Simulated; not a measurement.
The relaxed structure here is a generated cell of NiGe: the first start was made by placing the elements on the sites of a structure type, and the end was not matched to a known phase here, so it may be hypothetical.

One stationary structure of NiGe. Space group P4₂/mmc (No. 131). All values below come from PBE (plane waves to 420 eV, PAW, scalar-relativistic).

Space group P4₂/mmc (No. 131); a = 2.736 Å, b = 2.736 Å, c = 7.839 Å, α = 90.00°, β = 90.00°, γ = 90.00°

```json
[
 {"atom": "Ni", "site": "2c", "symmetry": "mmm.", "x": "0.0000", "y": "0.5000", "z": "0.0000"},
 {"atom": "Ge", "site": "2e", "symmetry": "-4m2", "x": "0.0000", "y": "0.0000", "z": "0.2500"}
]
```

```json
{
  "volume_per_atom": "14.67 Å³",
  "band_gap": "no gap (metallic)",
  "Density of states at the Fermi level": "about 0.81 states/eV/atom (0.05 eV Fermi–Dirac broadening, 17×17×6 k-mesh)",
  "magnetic_moment": "net 0.05 μB/atom, ferromagnetic",
  "shortest_distances": "Ge–Ni 2.39 Å; Ni–Ni 2.74 Å; Ge–Ge 2.74 Å",
  "k-mesh": "17×17×6"
}
```

Spin state reached: ferromagnetic (net 0.05 μB/atom), from parallel starting moments; other spin orders were not run from this start.

The run could not lose the symmetry of its start; a randomly shaken copy of 8 atoms returns to this structure.

All atoms sit on sites fixed by symmetry, so only the cell could relax.
